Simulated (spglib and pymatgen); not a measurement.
Film: CsGeBr3, Pm-3m (No. 221), a = b = c = 5.5333 Å, α = β = γ = 90.00°.

Substrate: InP, F-43m (No. 216), a = b = c = 5.9039 Å, α = β = γ = 90.00°; face (001).

**Question.** Find a small coincidence cell for low-index faces of CsGeBr3 on InP (001), and its misfit.

**Answer.** Several could match; the one computed here: lattice matching after Zur and McGill, cells up to 250 Å², about 3 % in length and 1 % in angle, strain as put on the film; geometry alone, chemistry at the interface ignored.

```csv
film face,film meshes,substrate meshes,area (Å²),side 1 (Å),side 2 (Å),angle (°),strain 1 (%),strain 2 (%)
(001),5,9,156.9,12.52,12.52,90.0,+1.2,+1.2
(110),none,–,–,–,–,–,–,–
(111),none,–,–,–,–,–,–,–
(211),none,–,–,–,–,–,–,–
```

InP: The structure is the DFT-relaxed one (GGA, GGA+U or r2SCAN) of Materials Project entry mp-20351.

Coordinates from mp-570223 of the Materials Project (computed, not measured). By spglib and pymatgen, symprec 0.01 Å.
